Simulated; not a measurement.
Stress against strain in HfB

```
CELL_PARAMETERS angstrom
0.00000 2.31000 2.31000
2.31000 0.00000 2.31000
2.31000 2.31000 0.00000
ATOMIC_POSITIONS crystal
Hf 0.50000 0.50000 0.50000
B 0.00000 0.00000 0.00000
```

Atoms are numbered in the order listed.

The geometry is COD entry 1511179, unchecked; take it as a test cell.

Spin polarisation is left out, and whether a magnetic state lies lower isn't shown here.

No spin–orbit coupling, which matters for the heavy atoms here.

The calculation used DFT, LDA, all-electron LAPW, scalar-relativistic.

Numerical set-up: a Γ-centred 15×15×15 k mesh, Fermi–Dirac smearing of 0.05 eV, basis error target 0.25 meV/atom, no spin polarisation.

The strain is applied along the Cartesian axes of the cell as listed (the other components stay zero). Fractional coordinates are held (clamped ions).

σ is the change of stress from the unstrained cell, whose pressure is 18.26 GPa (positive in compression); in σ tension is positive, so slopes are stress–strain coefficients at that pressure. In a metal the k mesh adds noise.

Only quantities that a quadratic follows smoothly over the whole series are listed; rougher ones are left out.

| εxx = εyy | σzz (GPa) | σxx (GPa) |
| --- | --- | --- |
| -0.0200 | -3.95 | -14.89 |
| 0.0000 | 0.00 | 0.00 |
| 0.0100 | 1.82 | 6.42 |
| 0.0200 | 3.56 | 12.22 |

**Question.** Fit the series and read off the stiffness at zero strain.

**Answer.** Least-squares fits y = p0 + p1 x + p2 x² to the rows give σzz (GPa): p1 = 188, p2 = -480; σxx (GPa): p1 = 678, p2 = -3300. So 2 C12 = 188 GPa and C11 + C12 = 678 GPa.

**Question.** One run, at εxx = εyy = -0.0100, is withheld. Predict its row.

**Answer.** The fits give -1.93, -7.12; the run gave -1.92, -7.09.

Cost: 5 timed runs behind this (inputs of 2 atoms) took 30 to 79 s of wall time each (median 77 s), on one thread of Arm Neoverse V1 or Intel Xeon Platinum 8488C (Sapphire Rapids). Launch command: `dft run input.yaml --threads 1 --pin off --max-ram 3072MiB --backend cpu --events-out ev --progress --plain --runs-dir out`. The hosts were shared, and the program was a development build.
